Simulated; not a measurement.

Input and command of a plane-wave DFT calculation:

```yaml
crystal:
  lattice:
    - [2.06371498, -7.2572751, 0.0]
    - [2.06371498, 7.2572751, 0.0]
    - [0.0, 0.0, 5.82028008]
  atoms:
    - { symbol: Ba, position: [0.14833899, 0.85166101, 0.53420001] }
    - { symbol: Ba, position: [0.85166101, 0.14833899, 0.03420001] }
    - { symbol: Mg, position: [0.58553, 0.41447, 0.0] }
    - { symbol: Mg, position: [0.41447, 0.58553, 0.5] }
    - { symbol: F, position: [0.6955, 0.3045, 0.80449998] }
    - { symbol: F, position: [0.3045, 0.6955, 0.30449998] }
    - { symbol: F, position: [0.66530001, 0.33469999, 0.26499999] }
    - { symbol: F, position: [0.33469999, 0.66530001, 0.76499999] }
    - { symbol: F, position: [0.52450001, 0.47549999, 0.68919998] }
    - { symbol: F, position: [0.47549999, 0.52450001, 0.18919998] }
    - { symbol: F, position: [0.07889999, 0.92110001, 0.99080002] }
    - { symbol: F, position: [0.92110001, 0.07889999, 0.49080002] }
basis:
  ecutwfc: 420
kpoints:
  mp_grid: { grid: [6, 6, 4] }
hamiltonian:
  xc: pbe
scf:
  occupations: { method: gaussian, width: 0.02 }
output:
  forces: true
  stress: true
  eigenvalues: true
relax:
  adjacent_minimum: "off"
  f_tol: 0.01
  max_steps: 80
  cell: { stress_tol: 0.05 }
```

```bash
dft run input.yaml --threads 1 --pin off --max-ram 2560MiB --backend cpu --events-out ev --progress --plain --runs-dir out
```

Processor: Intel(R) Xeon(R) 6975P-C (Granite Rapids), 1 thread, on a host shared with other jobs.

Question: Estimate time, memory and problem size.

Answer: About 5.7 min, peak memory 0.71 GiB. It solves 60 bands at 39 k points (after reduction by symmetry) with about 3549 plane waves (on the last cell), in 65 SCF iterations over 11 ionic steps.
